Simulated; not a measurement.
**Question.** Bulk modulus by a P(V) fit from LDA minus that from PBE (% of the latter), each on its own relaxed cell (plane waves, PAW; no spin–orbit coupling, no Hubbard U), over 17 phases of the class «oxides of main-group metals»: what sign and size do you expect?

**Answer.** Mean 57 %, median 22 %, mean absolute 57 %; eight in ten lie between 18 and 221 %, and 100 % are above zero.

Some cases that may be named, with their rank among the 17 from the lowest: MgO, rock salt 16 % (rank 1); SiO2, rutile 20 % (rank 5); CaO, rock salt 22 % (rank 9); SnO2, rutile 22 % (rank 10); ZnO, wurtzite 25 % (rank 14); PbO, P4/nmm (Pb on 2c, O on 2a) 235 % (rank 17).

The phases are those computed here (of each formula those with measured values and the lowest at some level), not a balanced benchmark, and neither functional is the truth. Pairs that end in unlike spin orders or unlike minima (c/a over 6 % apart, 30 % for weakly bound crystals), magnets with 4f shells, solids of gases and phases set aside for tests are left out.

3 are weakly bound layers, chains or molecules. 1 relaxed far from the usual cell at some level.

Not the usual ambient phase: SiO2, rutile. Relaxed far from the usual cell of the phase: PbO, P4/nmm (Pb on 2c, O on 2a) with PBE. Weakly bound layers, chains or molecules computed without a dispersion correction, so cells and soft constants are ill determined: PbO, P4/nmm (Pb on 2c, O on 2a) with LDA; PbO, P4/nmm (Pb on 2c, O on 2a) with PBE. All cells were relaxed under the symmetry of their starts (and spin orders); stability against distortions was not tested throughout. Spin–orbit coupling is left out wherever it is not named.

Potentials: the later of the program's two PAW sets.

The program is a plane-wave DFT code.
